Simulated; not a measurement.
## antifluorite-structured Ac2S

Computed with an electronic-structure code (plane waves, PAW, 600 eV cutoff): LDA, scalar-relativistic, no spin polarisation, Γ-centred 8×8×8 mesh, 0.05 eV Gaussian smearing; PAW files: the program's generated set soft_2.

```cif
data_structure
_symmetry_space_group_name_H-M 'P 1'
_symmetry_Int_Tables_number 1
_cell_length_a 5.0742
_cell_length_b 5.0742
_cell_length_c 5.0742
_cell_angle_alpha 60.000
_cell_angle_beta 60.000
_cell_angle_gamma 60.000
_cell_volume 92.38
loop_
_atom_site_label
_atom_site_type_symbol
_atom_site_fract_x
_atom_site_fract_y
_atom_site_fract_z
_atom_site_occupancy
Ac1 Ac 0.25000 0.25000 0.25000 1
Ac2 Ac 0.75000 0.75000 0.75000 1
S1 S 0.00000 0.00000 0.00000 1
```

The start was a prototype's sites filled with these elements, not a measured cell.

Path: Γ–X–U | K–Γ–L–W–X, with Γ = (0.000, 0.000, 0.000), X = (0.500, 0.000, 0.500), U = (0.625, 0.250, 0.625), K = (0.375, 0.375, 0.750), L = (0.500, 0.500, 0.500), W = (0.500, 0.250, 0.750) in reciprocal vectors of the calculation's cell.

Task: Is it a metal or an insulator, and if it has a gap, where are the band edges on this path?

Result: A metal: bands cross the Fermi level.

Bands as a text map, energy in eV from the Fermi level (dashes), each leg drawn with the same width:
```
  4.86 |**  ********* *****  ******* *******      ******
  4.57 |**** *********** *** ****  **     ********* ****
  4.29 |************    ***********  *******************
  4.00 |  *  *   ********   **   ****    * ***********  
  3.71 |  *   **********  ***      *  *   ********  ****
  3.43 |   *  *    *********       **  ******** ****    
  3.14 |    **    ***   ****           ***   *     **   
  2.86 |       ****   **** *        ***   **************
  2.57 |   * * *******   *               * **    * *****
  2.29 |**    ***    **** ********   **  **           **
  2.00 | ** * *  **       ***    ***   **  ******    *  
  1.71 |  ****     **     *  *      * * ***     *   *   
  1.43 |   **  ****  *****        *  *   *       *******
  1.14 |      *    ******  **       * ***     ******    
  0.86 |                 *         *     ** **          
  0.57 |     *          * *             ****            
  0.29 |     *       ***             ****  ***          
  0.00 |----*------**-****-*----------------********----
 -0.29 |   *  ***** **    *         *****        *******
 -0.57 |    ** *****       **      *     *          ****
 -0.86 |  ****            ***             ********      
 -1.14 |  **  *    *******  **   **               ***   
 -1.43 |***    ****          ****                    ***
 -1.71 | *                       *                      
 -2.00 |*                     ***                       
 -2.29 |                                                
 -2.57 |                                                
 -2.86 |                                                
        Γ      X      UK       Γ       L       W       X
```

A formal count (Ac³⁺, S²⁻) leaves 4 electrons a formula unit beyond the anions' closed shells. They go into the bands above the anion p states, which fits the metal found.

Scalar-relativistic only: spin–orbit splittings of the heavy atoms' levels are missing.

Timing: the LDA single point behind this (3 atoms in its input) took 20 s (wall time) on 4 threads (processor not recorded). The program was a development build.
